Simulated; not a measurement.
Here is the system:

Lu₂MnS₄:
```cif
data_Lu4Mn2S8
_chemical_formula_sum 'Mn2 Lu4 S8'
_space_group_name_H-M_alt 'P 1'
_space_group_IT_number 1
_cell_length_a 7.60252
_cell_length_b 7.60252
_cell_length_c 7.60252
_cell_angle_alpha 60.000
_cell_angle_beta 60.000
_cell_angle_gamma 60.000
loop_
_space_group_symop_operation_xyz
  'x, y, z'
loop_
_atom_site_label
_atom_site_type_symbol
_atom_site_fract_x
_atom_site_fract_y
_atom_site_fract_z
_atom_site_occupancy
Mn1 Mn 0.50000 0.50000 0.50000 1
Mn2 Mn 0.75000 0.75000 0.75000 1
Lu1 Lu 0.12500 0.12500 0.12500 1
Lu2 Lu 0.62500 0.12500 0.12500 1
Lu3 Lu 0.12500 0.12500 0.62500 1
Lu4 Lu 0.12500 0.62500 0.12500 1
S1 S 0.87842 0.87842 0.87842 1
S2 S 0.88525 0.37158 0.37158 1
S3 S 0.87842 0.87842 0.36475 1
S4 S 0.37158 0.88525 0.37158 1
S5 S 0.36475 0.87842 0.87842 1
S6 S 0.37158 0.37158 0.37158 1
S7 S 0.87842 0.36475 0.87842 1
S8 S 0.37158 0.37158 0.88525 1
```
The run is spin-polarised, with the Mn moments set parallel (ferromagnetic).

This is the PBEsol-relaxed structure.

**Question.** All from PBEsol in a plane-wave PAW code, unless another level is named. Give the Bader charges.

**Answer.** Mn +1.16, Lu +1.86, S -1.22 e.

Space group Fd-3m (spinel). The workflow started from an entry of the Crystallography Open Database (COD). Whether it is the stable phase at ambient conditions was not checked. Symmetry was held in the PBEsol relaxation; whether a distortion lowers the energy is not shown. Spin order of the final state: ferromagnetic; of 2 collinear starts compared on a coarse mesh, the antiferromagnetic one came out slightly lower in energy. The program gave a warning on the electronic state, which may not be the lowest. No Hubbard U is applied. Spin–orbit coupling is left out wherever it is not named.

Potentials: the later of the program's two PAW sets.
